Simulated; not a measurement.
A structure of BaTiO3 relaxed with PBEsol (plane waves to 420 eV, PAW, scalar-relativistic); single points at other levels follow on the same geometry (PAW; HSE06 at 420 eV on a 6×6×6 k-mesh; no spin-orbit coupling). Space group Pm-3m (No. 221).

```cif
data_BaO3Ti
_chemical_formula_sum 'Ba1 Ti1 O3'
_space_group_name_H-M_alt 'P 1'
_space_group_IT_number 1
_cell_length_a 3.97023
_cell_length_b 3.97023
_cell_length_c 3.97023
_cell_angle_alpha 90.000
_cell_angle_beta 90.000
_cell_angle_gamma 90.000
loop_
_space_group_symop_operation_xyz
  'x, y, z'
loop_
_atom_site_label
_atom_site_type_symbol
_atom_site_fract_x
_atom_site_fract_y
_atom_site_fract_z
_atom_site_occupancy
Ba1 Ba 0.50000 0.50000 0.50000 1
Ti1 Ti 0.00000 0.00000 0.00000 1
O1 O 0.00000 0.50000 0.00000 1
O2 O 0.00000 0.00000 0.50000 1
O3 O 0.50000 0.00000 0.00000 1
```

```csv
level,gap (eV),kind,conduction minimum
PBEsol,1.82,indirect,Γ
HSE06,3.27,–,Γ
```

HSE06 gaps come from a coarse mesh plus a few chosen points, so they may be too large. No spin polarisation in the result.

The run could not lower the symmetry of its start; a shaken copy of this end point relaxes with PBEsol to R3m (No. 160), 4 meV/atom lower.

This is a high-temperature form of BaTiO3; at low temperature it distorts.
